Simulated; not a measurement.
LiTaO3 in space group R3c (No. 161; Li on 6a, Ta on 6a, O on 18b) under volume change, plane-wave PAW PBE, shape and atoms relaxed at each volume.

| V (Å³/atom) | E − E(relaxed) (meV/atom) | P (GPa) | gap on the k-mesh (eV) |
|---|---|---|---|
| 9.848 | … | … | … |
| 10.173 | 16.6 | 8.68 | 4.00 |
| 10.498 | 3.9 | 4.01 | 3.89 |
| 10.822 | 0.0 | 0.02 | 3.80 |
| 11.147 | 3.4 | -3.24 | 3.73 |
| 11.472 | 12.5 | -5.64 | 3.70 |
| 11.796 | … | … | … |

Task: Fill in the missing entries.

Result: 
- 9.848, E − E(relaxed) (meV/atom): 39.6
- 9.848, P (GPa): 14.15
- 9.848, gap on the k-mesh (eV): 4.12
- 11.796, E − E(relaxed) (meV/atom): 25.6
- 11.796, P (GPa): -7.18
- 11.796, gap on the k-mesh (eV): 3.68

Task: What does a third-order Birch–Murnaghan fit give for V₀, B₀ and B′?

Result: V₀ = 10.83 Å³/atom, B₀ = 113 GPa, B′ = 6.2.

Task: How does the gap respond to pressure near equilibrium?

Result: It widens under compression, from 3.80 eV at 0.02 GPa to 3.89 eV at 4.01 GPa, and narrows under tension, to 3.73 eV at -3.24 GPa (for the gap sampled on this mesh).

Symmetry was held in the PBE relaxation. No spin polarisation was allowed. Spin–orbit coupling is left out wherever it is not named.

Potentials: the earlier of the program's two PAW sets.
